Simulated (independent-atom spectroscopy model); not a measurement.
## X-ray reflectivity of Nb₂O₅ / MoS₂ / WO₃ / Ag / Si

Simulated: specular X-ray reflectivity by Parratt recursion with Névot-Croce roughness and Henke factors; no beam divergence or background; θ is the grazing angle of incidence, not 2θ. Photon energy 6930.3 eV; layers from the top.

```
layer  density (g/cm³)  thickness (nm)  roughness of its top (nm)
Nb₂O₅             4.03            3.77                       0.49
 MoS₂             4.85            26.4                       0.26
  WO₃             7.01            15.8                       0.76
   Ag             9.87            4.63                       0.17
   Si             2.33       substrate                        0.9
```

(θ (°), log₁₀ R): (0.070, -0.01), (0.090, -0.01), (0.110, -0.02), (0.130, -0.02), (0.150, -0.02), (0.170, -0.03), (0.190, -0.03), (0.210, -0.04), (0.230, -0.05), (0.250, -0.05), (0.270, -0.06), (0.290, -0.08), (0.310, -0.10), (0.330, -0.13), (0.350, -0.21), (0.370, -0.55), (0.390, -0.76), (0.410, -0.63), (0.430, -1.81), (0.450, -1.16), (0.470, -1.38), (0.490, -2.11), (0.510, -1.11), (0.530, -1.16), (0.550, -1.81), (0.570, -1.71), (0.590, -1.35), (0.610, -1.50), (0.630, -2.25), (0.650, -2.15), (0.670, -1.69), (0.690, -1.76), (0.710, -2.21), (0.730, -2.22), (0.750, -1.85), (0.770, -1.81), (0.790, -2.11), (0.810, -2.70), (0.830, -2.50), (0.850, -2.24)

The reflectivity stays below one half from 0.37° on. Away from its ends the grid shows 7 minima deeper than 0.02 in log₁₀ R, and log₁₀ R is -2.2 at 0.85°.
